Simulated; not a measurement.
A starting guess for Ag:

```xyz
6
Lattice="0.0000 3.7157 3.7157 3.7157 0.0000 3.7157 3.7157 3.7157 0.0000" Properties=species:S:1:pos:R:3 pbc="T T T"
Ag     5.5735     5.5735     5.5735
Ag     3.7157     3.7157     3.7157
Ag     2.7868     0.9289     2.7868
Ag     0.9289     0.9289     0.9289
Ag     0.9289     2.7868     2.7868
Ag     2.7868     2.7868     0.9289
```

Question: What pressure does PBE in a plane-wave PAW code find here?

Answer: 12.4 GPa.

Question: Cell and atoms are relaxed under the start's symmetry. What changes?

Answer: The volume grows by 12.1 % and the energy changes by -70 meV/atom; space group Fd-3m. Structure at the end of this first relaxation, on a coarse k-mesh:
```xyz
6
Lattice="0.0000 3.8596 3.8596 3.8596 0.0000 3.8596 3.8596 3.8596 0.0000" Properties=species:S:1:pos:R:3 pbc="T T T"
Ag     5.7894     5.7894     5.7894
Ag     3.8596     3.8596     3.8596
Ag     2.8947     0.9649     2.8947
Ag     0.9649     0.9649     0.9649
Ag     0.9649     2.8947     2.8947
Ag     2.8947     2.8947     0.9649
```

The start of the workflow was typed in or built on a structure type; neither database checked (COD, Materials Project) lists it. It is not the phase usual at ambient conditions (space group No. 225). The cell was relaxed with PBE under the symmetry of its start; whether a distortion lowers the energy is not shown. The run is not spin-polarised.

Potentials: the later of the program's two PAW sets.
